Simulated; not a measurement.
VSi$_{2}$ (space group P6_422)

```yaml
crystal:
  lattice:
    - [4.56609, 0.00000, 0.00000]
    - [-2.28304, 3.95435, 0.00000]
    - [0.00000, 0.00000, 6.36618]
  atoms:
    - { symbol: V, position: [0.00000, 0.50000, 0.33333] }
    - { symbol: V, position: [0.50000, 0.00000, 0.00000] }
    - { symbol: V, position: [0.50000, 0.50000, 0.66667] }
    - { symbol: Si, position: [0.83716, 0.67432, 0.00000] }
    - { symbol: Si, position: [0.16284, 0.83716, 0.66667] }
    - { symbol: Si, position: [0.32568, 0.16284, 0.33333] }
    - { symbol: Si, position: [0.16284, 0.32568, 0.00000] }
    - { symbol: Si, position: [0.83716, 0.16284, 0.66667] }
    - { symbol: Si, position: [0.67432, 0.83716, 0.33333] }
```

The slice is a (1 -1 0 0) plane (indices of the conventional cell) through the point (0.000, 0.500, 0.333) (fractional), spanned by u = [110] and v = [001] in vectors of this cell: u (4.57 Å) and v (6.37 Å, at 90° to u). It covers one period; positions are fractions (u, v).

Method: PBE (plane waves to 420 eV, PAW, scalar-relativistic). k mesh 12×12×8. Inside the PAW spheres the values are not all-electron values, and peaks at nuclei hang on which shells count as valence. VSi2 is run without spin polarisation. VSi2 was relaxed with its symmetry unable to fall.

Question: Sketch the electrostatic potential energy of an electron, from the cell's mean on this plane as a map.

Answer: 
```
|xxxxxx008899777777998800xxxx|
|xxxxxx559999887788999955xxxx|
|xx00558899885544558899885500|
|667799998822xxxxxx2288999977|
|7788999944xxxxxxxxxx44999988|
|6677887700xxxxxxxxxx00778877|
|66668877xxxxxxxxxxxxxx778866|
|7777998822xxxxxxxxxx22889977|
|8899999966xxxxxxxxxx66999999|
|9999887766553311335566778899|
|8877441111446677664411114477|
|7744xxxxxxxx447744xxxxxxxx44|
|6622xxxxxxxx226622xxxxxxxx22|
|6633xxxxxxxx226622xxxxxxxx33|
|7755xxxxxxxx557755xxxxxxxx55|
|6666553344668899886644335566|
|xx00447788999999999988774400|
|xxxxxx559999888888999955xxxx|
|xxxxxx007788776677887700xxxx|
|xxxxxxxx77886666668877xxxxxx|
```
Scale: ten equal steps from 2.00 (start of '0') to 10.65 (end of '9'), in the order '0123456789'. Values: electrostatic potential energy of an electron, from the cell's mean, in eV. The map has 14 points along u (two characters each, u = 0 at the left) and 20 along v (v = 0 in the bottom row). Points within 1 Å of a nucleus are blanked (x), as the pseudised field means little there. Values under 2 eV are set to 2. The zero, the cell's mean, hangs on the PAW cores.
